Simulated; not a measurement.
**Sb2O5 and its competing phases**

These are results of DFT PBE, scalar-relativistic, plane waves, PAW, not measurements. All cells share a 420 eV cutoff and Γ-centred k meshes spaced at most about 0.3 Å⁻¹ (2π included). No spin polarisation.

Formation energies are uncorrected and refer to the elements' standard structures at the same level (O₂ as a molecule).

Temperature and zero-point effects are left out. These runs have no spin–orbit coupling, which can matter for Sb.

The competitors are the elements and 4 reference phases of this chemical system (from databases or known types: Sb2O3, Sb2O5, SbO, SbO2), relaxed at the same level; some compounds that the Crystallography Open Database lists (SbO3) aren't among them, so the margin is a lower bound.

The candidate was reached from: 5-connected net, bridging atoms on its edges, bridges bent.

```cif
data_structure
_symmetry_space_group_name_H-M 'I-42m'
_symmetry_Int_Tables_number 121
_cell_length_a 4.9177
_cell_length_b 4.9177
_cell_length_c 9.6377
_cell_angle_alpha 90.000
_cell_angle_beta 90.000
_cell_angle_gamma 90.000
_cell_volume 233.08
loop_
_atom_site_label
_atom_site_type_symbol
_atom_site_symmetry_multiplicity
_atom_site_Wyckoff_symbol
_atom_site_fract_x
_atom_site_fract_y
_atom_site_fract_z
_atom_site_occupancy
Sb1 Sb 4 e 0.00000 0.00000 0.30143 1
O1 O 8 i 0.28475 0.71525 0.32432 1
O2 O 2 b 0.50000 0.50000 0.00000 1
```

Question: Is it stable, and against what?

Answer: Not the lowest form: another structure of the same formula lies lower. Its formation energy is -1.072 eV/atom. The lowest competing phase at this composition is this:

| phase | space group | source | share of atoms | ΔE_f (eV/atom) |
| --- | --- | --- | --- | --- |
| Sb2O5 | C2/c (No. 15) | COD | 1.0000 | -1.186 |

The candidate lies 114 meV/atom above this phase. Its margin to the true hull is at least that. The candidate matches no cell in the subsets of the Crystallography Open Database and the Materials Project at hand. It is metastable at best. Shaken at random and relaxed again it fell by 16 meV/atom, so it probably isn't a firm minimum.
